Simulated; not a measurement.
The relaxed structure here is a generated cell of Ni: the first start was made by placing the elements on the sites of a structure type, and the end was not matched to a known phase here, so it may be hypothetical. Known forms of Ni include space group No. 225.

One stationary structure of Ni. Space group Pm-3n (No. 223). Computed with PBE (plane waves to 420 eV, PAW, scalar-relativistic).

```cif
data_Ni8
_chemical_formula_sum 'Ni8'
_space_group_name_H-M_alt 'Pm-3n'
_space_group_IT_number 223
_space_group_name_Hall '-P 4n 2 3'
_cell_length_a 4.46906
_cell_length_b 4.46906
_cell_length_c 4.46906
_cell_angle_alpha 90.000
_cell_angle_beta 90.000
_cell_angle_gamma 90.000
loop_
_atom_site_label
_atom_site_type_symbol
_atom_site_symmetry_multiplicity
_atom_site_Wyckoff_symbol
_atom_site_fract_x
_atom_site_fract_y
_atom_site_fract_z
_atom_site_occupancy
Ni1 Ni 6 c 0.00000 0.50000 0.25000 1
Ni2 Ni 2 a 0.00000 0.00000 0.00000 1
```

```yaml
volume_per_atom: 11.16 Å³
density: 8.74 g/cm³
band_gap: zero (metallic)
Density of states at the Fermi level: about 2.3 states/eV/atom (0.05 eV Fermi–Dirac broadening, 11×11×11 k-mesh)
magnetic_moment: net 0.60 μB/atom, ferromagnetic
shortest_distances: Ni–Ni 2.23 Å
k-mesh: 11×11×11
```

Spin state reached: ferromagnetic (net 0.60 μB/atom), from parallel starting moments; other spin orders were not run from this start.

The run could not lose the symmetry of its start: the end is stationary, and may be a saddle point rather than a minimum.

All atoms sit on sites fixed by symmetry, so only the cell could relax.
